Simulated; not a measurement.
### Question
Each is relaxed and computed with LDA (plane waves, PAW). Which is the only one with a gap?
A) SrWO4, I4_1/a (Sr on 4a, W on 4b, O on 16f)
B) WC, P-6m2 (W on 1a, C on 1f)
C) Sr3Li4Sb4, Immm (Pearson symbol oI22)
D) W2C, P-3m1 (C on 1a, W on 2d)

### Answer
A, SrWO4, I4_1/a (Sr on 4a, W on 4b, O on 16f). SrWO4: gap 4.42 eV (direct); WC: metal; Sr3Li4Sb4: metal; W2C: metal. Standing as an ambient phase not checked: SrWO4, I4_1/a (Sr on 4a, W on 4b, O on 16f); Sr3Li4Sb4, Immm (Pearson symbol oI22). All cells were relaxed under the symmetry of their starts (and spin orders); stability against distortions was not tested throughout. Rows with no word on spin ran without spin polarisation. Scalar-relativistic: spin–orbit coupling is off unless named, which matters more the heavier the elements.

Potentials: the later of the program's two PAW sets.
